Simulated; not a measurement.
Input file for the program:

Input:
```yaml
crystal:
  lattice:
    - [0.0, 2.6627508433, 2.6627508433]
    - [2.6627508433, 0.0, 2.6627508433]
    - [2.6627508433, 2.6627508433, 0.0]
  atoms:
    - { symbol: Ca, position: [0.0, 0.0, 0.0] }
    - { symbol: F, position: [0.75, 0.75, 0.75] }
    - { symbol: F, position: [0.25, 0.25, 0.25] }
kpoints:
  mp_grid: { grid: [9, 9, 9] }
  band_path:
    path:
      - [[0.0, 0.0, 0.0], [0.5, 0.0, 0.5], [0.625, 0.25, 0.625]]  # Γ-X-U
      - [[0.375, 0.375, 0.75], [0.0, 0.0, 0.0], [0.5, 0.5, 0.5], [0.5, 0.25, 0.75], [0.5, 0.0, 0.5]]  # K-Γ-L-W-X
      - [VBM, CBM]
    npoints: 18
basis: { xc_grid: 2 }
hamiltonian:
  xc: lda
  pseudopotentials: { paw: { folder: ./paw }, kind: paw }
scf:
  n_extra_bands: 8
  convergence: { dr2_threshold: 0.0000000001 }
  occupations: { method: fixed }
checkpoint: { write: static.run }
output:
  forces: true
  stress: true
  eigenvalues: true
  cutoff_correction: 700 eV
  dos:
    e_range: [-15.0, 12.0]
    de: 0.05
    nscf_kmesh: { grid: [14, 14, 14] }
    projected: { site_lists: { cell: [Ca, F] } }
```

Output (shortened):

```
Pseudopotential: Ca, paw, valence charge 10
Pseudopotential: F, paw, valence charge 7
Functional definition: SPW92
Crystal: 3 atoms, lattice volume = 37.759 Å³
Basis set: ecut = 420 eV, 725 PW (Γ), exchange–correlation on 54×54×54 points (8 copies of the dense FFT grid, shifted against one another)
Bands: 20, of which v1, the nominal top of the filled ones, is band 12 counted from 1 (11 counted from 0)
Symmetry: 48 space group operations
Space group: Fm-3m (ITA 225), of the structure as read, at distance tolerance 3.4e-5 Å
k-points: 35 of 729
SCF iter   1: F=—  HF=-3370.017633 eV  |F-HF|=—  |Δ(HF+E_count)|=         —  Δρ=1.78e-1  dr2=1.12e1  ethr=3.10e-3  ⟨swp⟩=4.8  Hψ=3498  notcnv=0  defer=175
preconditioner: auto → none
SCF iter   2: F=—  HF=-3367.821081 eV  |F-HF|=—  |Δ(HF+E_count)|=    2.20e0  Δρ=1.29e-1  dr2=3.86e0  ethr=3.10e-3  ⟨swp⟩=3.7  Hψ=1855  notcnv=0  defer=198
SCF iter   3: F=—  HF=-3366.663890 eV  |F-HF|=—  |Δ(HF+E_count)|=    1.16e0  Δρ=1.60e-2  dr2=8.90e-2  ethr=3.10e-3  ⟨swp⟩=2.2  Hψ=1402  notcnv=0  defer=128
SCF iter   4: F=—  HF=-3366.663484 eV  |F-HF|=—  |Δ(HF+E_count)|=   4.06e-4  Δρ=5.46e-3  dr2=7.85e-3  ethr=3.71e-4  ⟨swp⟩=2.5  Hψ=1164  notcnv=0  defer=202
SCF iter   5: F=—  HF=-3366.665271 eV  |F-HF|=—  |Δ(HF+E_count)|=   1.79e-3  Δρ=9.35e-4  dr2=2.77e-4  ethr=3.27e-5  ⟨swp⟩=2.8  Hψ=1141  notcnv=0  defer=206
SCF iter   6: F=—  HF=-3366.665178 eV  |F-HF|=—  |Δ(HF+E_count)|=   9.28e-5  Δρ=1.22e-4  dr2=6.43e-6  ethr=1.15e-6  ⟨swp⟩=2.6  Hψ=1015  notcnv=0  defer=206
SCF iter   7: F=—  HF=-3366.665174 eV  |F-HF|=—  |Δ(HF+E_count)|=   3.93e-6  Δρ=8.13e-6  dr2=2.06e-8  ethr=2.68e-8  ⟨swp⟩=2.2  Hψ=906  notcnv=0  defer=69
SCF iter   8: F=—  HF=-3366.665176 eV  |F-HF|=—  |Δ(HF+E_count)|=   1.68e-6  Δρ=5.38e-7  dr2=4.26e-11  ethr=1.00e-12  ⟨swp⟩=10.1  Hψ=4989  notcnv=0
SCF iter   9: F=-3366.665176 eV  HF=-3366.665176 eV  |F-HF|=1.00e-11  |Δ(HF+E_count)|=  5.00e-12  Δρ=1.60e-7  dr2=1.06e-11  ethr=1.00e-12  ⟨swp⟩=2.5  Hψ=1918  notcnv=0
SCF 1 converged in 9 iterations: F = -3366.665176 eV  dr2 = 1.06e-11
NSCF: frozen V_eff on 16 k-points
NSCF: frozen V_eff on 16 k-points
NSCF: frozen V_eff on 16 k-points
NSCF: frozen V_eff on 12 k-points
NSCF: frozen V_eff on 6 k-points
NSCF: frozen V_eff on 5 k-points
NSCF: frozen V_eff on 5 k-points
NSCF: frozen V_eff on 5 k-points
NSCF: frozen V_eff on 2 k-points
NSCF: frozen V_eff on 129 k-points
NSCF: frozen V_eff on 104 k-points
SCF converged after 9 iterations
Free energy (F): -3366.665176 eV
Harris-Foulkes:  -3366.665176 eV  (|F-HF|=1.00e-11)
Internal energy: -3366.665176 eV  (E = F + TS)
E sigma→0 (E₀):  -3366.665176 eV
Estimated correction to a cutoff of 700 eV: -0.010371 eV
Fermi energy:    3.643814 eV
--- Per-component energies (eV) ---
  E_band       = -173.702999
  E_kinetic    = 650.176252
  E_local      = -1737.742268  (includes V_loc(G=0)·N_el)
  E_nonlocal   = 272.361790
  E_hartree    = 609.312007
  E_xc         = -278.947813
  E_vxc        = -355.807481  (∫ρ·V_xc dr)
  E_paw        = -1207.080333  (= ΣΔE_a)
  E_vpaw       = -221.316675  (= ΣTr[D̂ρ^β])
  E_aug_tail   = 0.001427  (compensation charges beyond the density's cutoff)
  E_ewald      = -1675.255908
  E_core_change = 0.509669  (= ΣΔE_core)
  E_smearing   =  0.000000  (= −TS)
  E_closure    =  0.000000  (closes the sum)
  Σ components = -3366.665176   (vs F -3366.665176, Δ=0.00e0)
  [band-id]    e_kinetic+e_local+e_nonlocal+2·e_hartree+e_vxc+e_vpaw+e_augmentation_tail = -173.702940   (vs E_band -173.702999, Δ=5.83e-5)
--- Forces (eV/Å), atoms counted from 1 ---
  atom   1  Ca     0.00000000     0.00000000     0.00000000
  atom   2  F      0.00000000     0.00000000     0.00000000
  atom   3  F      0.00000000     0.00000000     0.00000000
  max |Σ_I F_I| component: 1.16e-17 eV/Å
--- Stress (GPa, compression-positive) ---
       -0.007579       0.000000       0.000000
        0.000000      -0.007579       0.000000
        0.000000       0.000000      -0.007579
  P = ⅓ Tr σ = -0.0076 GPa (-0.076 kbar)
--- Band table (eV; the first three rows and the last of 35) ---
  k-point 0: bands = ["-31.5129", "-16.0712", "-15.1320", "-12.6935", "-12.6935", "-12.6935", "1.2481", "1.2481", "1.2481", "3.3926", "3.3926", "3.3926", "11.0435", "12.9860", "12.9860", "15.4661", "15.4661", "15.4661", "20.7915", "20.7915"]
  k-point 1: bands = ["-31.5064", "-16.1160", "-15.1721", "-12.7009", "-12.7009", "-12.6244", "1.3133", "1.3133", "1.3745", "3.2269", "3.3272", "3.3272", "11.3795", "13.0194", "13.0194", "15.3260", "15.4258", "15.4258", "20.2304", "21.0864"]
  k-point 2: bands = ["-31.4900", "-16.2037", "-15.3030", "-12.7195", "-12.7195", "-12.4412", "1.4876", "1.4876", "1.6879", "2.8580", "3.1585", "3.1585", "12.1687", "13.1014", "13.1014", "15.0643", "15.3245", "15.3245", "19.1428", "21.8977"]
  k-point 34: bands = ["-31.4403", "-16.1794", "-15.9909", "-12.8464", "-12.3606", "-12.1910", "1.1431", "1.3573", "2.3845", "2.6319", "3.3326", "3.5066", "12.1158", "13.6648", "13.9338", "14.0956", "15.0381", "17.9267", "19.5431", "20.2298"]
```

Cost: roughly 5 core-seconds on shared cores.

The LDA relaxation kept the symmetry of its start.

Potentials: the earlier of the program's two PAW sets. The files were generated under PBE; for other functionals the program regenerates the frozen cores, and for LDA and PBEsol the local potential too.

The program is a plane-wave DFT code.
